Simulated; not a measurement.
# Ac₂Te in the antiCdI2 structure

Method: LDA, scalar-relativistic; no spin polarisation; PAW, 600 eV, Γ-centred 8×8×4 mesh, 0.05 eV Gaussian smearing. The datasets are the program's generated set soft_2.

```yaml
crystal:
  lattice:
    - [4.24429, 0.00000, 0.00000]
    - [-2.12214, 3.67566, 0.00000]
    - [0.00000, 0.00000, 7.63732]
  atoms:
    - { symbol: Ac, position: [0.33333, 0.66667, 0.28878] }
    - { symbol: Ac, position: [0.66667, 0.33333, 0.71122] }
    - { symbol: Te, position: [0.00000, 0.00000, 0.00000] }
```

The start was a prototype's sites filled with these elements, not a measured cell.

The run above is the reference. The same cell was run again with other input settings; several of them aren't fit for production, so the rows show the settings' effect and aren't properties of the material.

```tsv
keys changed	outcome	ΔE (meV/atom)	P (GPa)	gap on the mesh (eV)	cell moment (μB)	largest force component (eV/Å)	SCF iterations	rough core-seconds	new warnings
none (reference)	converged	0.0	0.0	metal	–	0.002	–	–	–
scf.convergence.dr2_threshold: 1e-06	converged	0.0	0.0	metal	–	0.002	8	30	force scf threshold loose; stress scf threshold loose
scf.mixing.preconditioner: "ldos"; scf.algorithm: "density_mixing"	converged	0.0	0.0	metal	–	0.002	10	50	–
```

ΔE is the energy with the smearing extrapolated to zero. It is left out where the change alters the Hamiltonian or the spin treatment. The varied runs start from atomic densities (corrected by the program's trained start where that serves), with the default search for lower states unless a row changes it.

(1) What happens with these changes: basis.xc_grid: 3; hamiltonian.hubbard: {"sites": [{"species": "Ac", "l": "f", "u_eff": 8.0}], "double_counting": "fll"}; scf.convergence.dr2_threshold: 1e-05?

(2) What happens with these changes: hamiltonian.hubbard: {"sites": [{"species": "Ac", "l": "f", "u_eff": 5.0}], "double_counting": "amf"}?

Answers:

(1) outcome converged, P (GPa) 3.2, gap on the mesh (eV) metal, largest force component (eV/Å) 0.174, SCF iterations 8, rough core-seconds 40, new warnings filled band counts differ across k points; force scf threshold loose; stress scf threshold loose.

(2) outcome converged, P (GPa) 0.0, gap on the mesh (eV) metal, largest force component (eV/Å) 0.003, SCF iterations 9, rough core-seconds 40, new warnings filled band counts differ across k points.

1 further run (cut off, refused for memory, with changed atoms or starts, or in doubt) is left out.

Of the reference: No spin–orbit coupling, a notable omission for heavy elements.

Hardware used for the timed runs behind this: 4 threads of Arm Neoverse N1. The hosts were shared, and the program was a development build.
